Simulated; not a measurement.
Consider the following.

Starting cell, TiPbO3 (cubic perovskite):

```
TiPbO3
1.0
    7.93289     0.00000     0.00000
    0.00000     3.96644     0.00000
    0.00000     0.00000     3.96644
Pb Ti O
2 2 6
Direct
  0.00000   0.00000   0.00000
  0.50000   0.00000   0.00000
  0.25000   0.50000   0.50000
  0.75000   0.50000   0.50000
  0.00000   0.50000   0.50000
  0.50000   0.50000   0.50000
  0.25000   0.50000   0.00000
  0.75000   0.50000   0.00000
  0.25000   0.00000   0.50000
  0.75000   0.00000   0.50000
```

The atoms are displaced by Q × the pattern below (from a DFPT mode at X = (0.5, 0.0, 0.0), largest move 1; Q in Å), at fixed cell. It is one choice among 2 degenerate patterns. (q is in reciprocal vectors of the primitive cell; the cell shown is doubled to hold the pattern.)

```json
[
 {"atom": "Ti3", "x": "0.000", "y": "0.000", "z": "1.000"},
 {"atom": "Ti4", "x": "0.000", "y": "0.000", "z": "-1.000"},
 {"atom": "O7", "x": "0.000", "y": "0.000", "z": "-0.661"},
 {"atom": "O8", "x": "0.000", "y": "0.000", "z": "0.661"},
 {"atom": "O9", "x": "0.000", "y": "0.000", "z": "-0.662"},
 {"atom": "O10", "x": "0.000", "y": "0.000", "z": "0.662"}
]
```

Atoms not listed stay in place.

Computed with PBE (plane waves to 420 eV, PAW, scalar-relativistic). k mesh 4×8×8 (Γ-centred), Fermi-Dirac smearing 0.05 eV. Energies are smeared free energies. Spin-orbit coupling is left out, though Pb is heavy. This is a high-temperature form of TiPbO3. TiPbO3 is run without spin polarisation. TiPbO3 was relaxed with its symmetry unable to fall. The zero of ΔE is the undisplaced structure.

The scan covers Q from -0.110 to 0.110 Å in 13 points.

Which space group does the distorted structure have?

Pmma (No. 51), lowered from Pm-3m.

Is this a single well or a double well?

A double well: the undisplaced structure is a maximum between two minima.

By a smooth curve, how deep is the well, measured from the undisplaced structure?

3.4 meV/cell, cell held fixed.

By a smooth curve through the points, how far does the most displaced atom move to reach the deepest minimum?

0.049 Å from zero.

What is the energy change at Q = 0.110 Å?

46.9 meV/cell.

(A displaced cell: forces are minus the slopes of the energy, force constants its curvatures, and phonons follow from these.)
